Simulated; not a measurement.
The relaxed structure here is a generated cell of Be: the first start was made by placing the elements on the sites of a structure type, and the end was not matched to a known phase here, so it may be hypothetical. Known forms of Be include space group No. 194.

A relaxed structure of Be. Space group P6/mmm (No. 191). These are PBE (plane waves to 420 eV, PAW, scalar-relativistic) values and carry that method's errors.

```cif
data_Be3
_chemical_formula_sum 'Be3'
_space_group_name_H-M_alt 'P6/mmm'
_space_group_IT_number 191
_space_group_name_Hall '-P 6 2'
_cell_length_a 4.28842
_cell_length_b 4.28842
_cell_length_c 2.00904
_cell_angle_alpha 90.000
_cell_angle_beta 90.000
_cell_angle_gamma 120.000
loop_
_atom_site_label
_atom_site_type_symbol
_atom_site_symmetry_multiplicity
_atom_site_Wyckoff_symbol
_atom_site_fract_x
_atom_site_fract_y
_atom_site_fract_z
_atom_site_occupancy
Be1 Be 3 g 0.50000 0.50000 0.50000 1
```

```json
{
 "volume_per_atom": "10.67 Å³",
 "density": "1.40 g/cm³",
 "band_gap": "no gap (metallic)",
 "Density of states at the Fermi level": "about 0.24 states/eV/atom (0.05 eV Fermi–Dirac broadening, 13×13×23 k-mesh)",
 "shortest_distances": "Be–Be 2.01 Å",
 "k-mesh": "13×13×23"
}
```

Band energies at high-symmetry points (eV from the Fermi level; labels of this space group; no spin-orbit coupling), from −5 eV up to 1.0 eV:

```csv
point,energies
Γ,-4.75 -1.31 -1.31
M,-3.35 -2.17
K,–
A,-4.30 0.25
L,-2.71 -1.14
H,-1.90 -1.90
```

No spin polarisation in the result.

The run could not lower the symmetry of its start; a shaken copy of this end point relaxes with PBE to P6₃/mmc (No. 194), 0.90 eV/atom lower.
